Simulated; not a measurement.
Values for one crystal, relaxed and computed with r²SCAN (plane waves, PAW); other levels are named.

| Property | Value |
|---|---|
| Volume per atom | 11.31 Å³ |
| Band gap | 0.32 eV (indirect) |
| Bulk modulus (Birch–Murnaghan fit) | 135 GPa |
| Smallest direct gap on the standard path | 0.53 eV |
| Formation energy from the elements (no fitted shifts) | -2.27 eV/atom |
| Conduction-band minimum | at Γ |
| Pressure derivative B′ | 4.3 |

Pick the material that matches.
(A) BaGaHO2, P4/mmm (Ba on 1d, Ga on 1a, O on 2f, H on 1b)
(B) La2O3, La2O3 or Ni2Al3 type
(C) SrVHO2, P4/mmm (Sr on 1d, V on 1a, O on 2f, H on 1b)
(D) YSiNO2, P4/mmm (Y on 1b, Si on 1c, N on 1d, O on 2f)

C, SrVHO2, P4/mmm (Sr on 1d, V on 1a, O on 2f, H on 1b)

The start of the workflow was typed in or built on a structure type; neither database checked (COD, Materials Project) lists it. Its standing as an ambient phase is unchecked. The r²SCAN relaxation kept the symmetry of its start, as lowered by the spin order; its stability against distortions is not shown here. The final state is antiferromagnetic, chosen from 4 collinear starts compared on coarse meshes (ties went to the first, and starts can fall back to one state), not a proven ground state. Other orbital occupations within this spin state were not tried. No Hubbard U is applied. Point labels and valley counts follow the cell and symmetry of the run, lower than the named group. The references are the lowest solids computed at this level, not always the standard phases (solids in place of the gases). Spin–orbit coupling is left out wherever it is not named.

Potentials: the earlier of the program's two PAW sets. The files were generated under PBE; for other functionals the program regenerates the frozen cores, and for LDA and PBEsol the local potential too.
